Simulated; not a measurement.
SiS2 in space group Ibam (No. 72; S on 8j, Si on 4a) under volume change, the unnamed program at the PBE level (PAW), shape and atoms relaxed at each volume.

```tsv
V (Å³/atom)	E − E(relaxed) (meV/atom)	P (GPa)	gap on the k-mesh (eV)
30.149	[?]	[?]	[?]
31.143	0.5	0.09	3.06
32.137	[?]	[?]	[?]
33.131	0.0	0.00	3.11
34.125	0.1	0.00	3.14
35.119	0.3	-0.05	3.16
36.113	0.6	-0.07	3.18
```

### Question
Some entries are withheld; supply them.

### Answer

- 30.149, E − E(relaxed) (meV/atom): 1.2
- 30.149, P (GPa): 0.17
- 30.149, gap on the k-mesh (eV): 3.03
- 32.137, E − E(relaxed) (meV/atom): 0.1
- 32.137, P (GPa): 0.05
- 32.137, gap on the k-mesh (eV): 3.09

### Question
What does a third-order Birch–Murnaghan fit to the pressures give for V₀, B₀ and B′?

### Answer
V₀ = 33.43 Å³/atom, B₀ = 1.1 GPa, B′ = 7.7. The stresses were relaxed only to within 0.05 GPa, as large as most of these pressures, so B′ is hardly determined and V₀ misses the lowest energy, at 33.131 Å³/atom, slightly.

### Question
How does the gap respond to pressure near equilibrium?

### Answer
dE_g/d ln V ≈ 0.9 eV, so dE_g/dP = −(dE_g/d ln V)/B₀ ≈ -820 meV/GPa (for the gap sampled on this mesh).

The PBE relaxation kept the symmetry of its start. The volume lies over 15 % above that of the usual cell of this phase. This is a crystal of weakly bound chains computed without a dispersion correction, which leaves the chains too far apart: the cell and the soft elastic constants depend strongly on that.

Potentials: the later of the program's two PAW sets.
